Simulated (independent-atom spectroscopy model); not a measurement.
Model calculation of the refractive index n = 1 − δ + i β from Henke atomic scattering factors, independent atoms; the tables cover 30 eV to 30 keV.

The intended calculation: LuSc₃Mn₄Si₄, density 5.53 g/cm³, photon energy 8047.8 eV.

Q: This was typed. What does the program do?

```yaml
formula: LuSc3Mn4Si4
density: 5.53   # g/cm3
photon_energy: 12   # eV
```

A: It refuses the input: photon energy outside the tables. The typed 12 eV is below 30 eV. The sound input gives δ = 1.564e-05 and β = 1.241e-06.
